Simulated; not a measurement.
A starting guess for CdTe:

```
CELL_PARAMETERS angstrom
      0.00000     3.31833     3.31833
      3.31833     0.00000     3.31833
      3.31833     3.31833     0.00000
ATOMIC_POSITIONS crystal
  Te 0.75000 0.75000 0.75000
  Cd 0.00000 0.00000 0.00000
```

Question: What pressure does DFT-PBEsol with PAW potentials find here?

Answer: -2.4 GPa.

Question: Cell and atoms are relaxed under the start's symmetry. What changes?

Answer: The volume shrinks by 6.5 % and the energy changes by -19 meV/atom; space group F-43m. Structure at the end of this first relaxation, on a coarse k-mesh:
```
CELL_PARAMETERS angstrom
      0.00000     3.24517     3.24517
      3.24517     0.00000     3.24517
      3.24517     3.24517     0.00000
ATOMIC_POSITIONS crystal
  Te 0.75000 0.75000 0.75000
  Cd 0.00000 0.00000 0.00000
```

The PBEsol relaxation kept the symmetry of its start. Scalar-relativistic: spin–orbit coupling is off unless named, which matters more the heavier the elements.

Potentials: the later of the program's two PAW sets.
